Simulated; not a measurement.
La$_{2}$MgNiO$_{6}$ in space group R-3 (No. 148; La on 6c, Mg on 3b, Ni on 3a, O on 18f) at seven volumes, r²SCAN (plane waves, PAW), shape and atoms relaxed at each. One row is withheld.

| V (Å³/atom) | P (GPa) | gap on the k-mesh (eV) |
|---|---|---|
| 10.371 | 19.51 | 1.87 |
| 10.713 | 11.91 | 1.79 |
| 11.055 | 5.47 | 1.72 |
| 11.397 | 0.01 | 1.66 |
| 11.739 | ? | ? |
| 12.081 | -8.53 | 1.54 |
| 12.423 | -11.81 | 1.48 |

### Question
Fit the shown pressures and predict the withheld one.

### Answer
Third-order Birch–Murnaghan: P = (3/2)B₀(x^(7/2) − x^(5/2))[1 + (3/4)(B′ − 4)(x − 1)] with x = (V₀/V)^(2/3). Least squares on the six rows gives V₀ = 11.398 Å³/atom, B₀ = 166.8 GPa, B′ = 4.53. At V = 11.739, x = 0.9805 and P = -4.60 GPa. The run itself gave -4.62 GPa.

### Question
Do the same for the gap.

### Answer
A parabola in y = ln(V/V₀) gives E_g = 1.66 + (-2.1)y + (1)y² eV; at y = 0.0295 that is 1.60 eV. The run gave 1.59 eV.

The workflow started from a Materials Project entry (that database holds measured and hypothetical structures alike); the Crystallography Open Database copy checked does not list it. With Mg and Ni taken as one species the cell has the higher symmetry R-3c, so it may be an ordered model of a mixed-site phase. Whether it is the stable phase at ambient conditions was not checked. Symmetry was held in the r²SCAN relaxation; whether a distortion lowers the energy is not shown. The run is not spin-polarised. No Hubbard U is applied. Spin–orbit coupling is left out wherever it is not named.

Potentials: the later of the program's two PAW sets.
